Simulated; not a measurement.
Given:

SnSb:
```xyz
2
Lattice="0.0000 3.0938 3.0938 3.0938 0.0000 3.0938 3.0938 3.0938 0.0000" Properties=species:S:1:pos:R:3 pbc="T T T"
Sn     0.0000     0.0000     0.0000
Sb     3.0938     3.0938     3.0938
```

This is the PBE-relaxed structure.

### Question
All from plane-wave PAW PBE, unless another level is named. Give the electronic character.

### Answer
metallic (no gap).

### Question
Next, the formation energy from the elements (no fitted shifts)?

### Answer
0.008 eV/atom.

### Question
What about the density of states at the Fermi level?

### Answer
0.44 states/eV per atom (mean over ±0.08 eV).

Space group Fm-3m (rock salt). The workflow started from an entry of the Crystallography Open Database (COD), which files this formula under 2 space groups. Whether it is the stable phase at ambient conditions was not checked. Symmetry was held in the PBE relaxation; its stability against distortions is not shown here. The references are the lowest solids computed at this level, not always the standard phases. Spin–orbit coupling is left out wherever it is not named.

Potentials: the later of the program's two PAW sets.
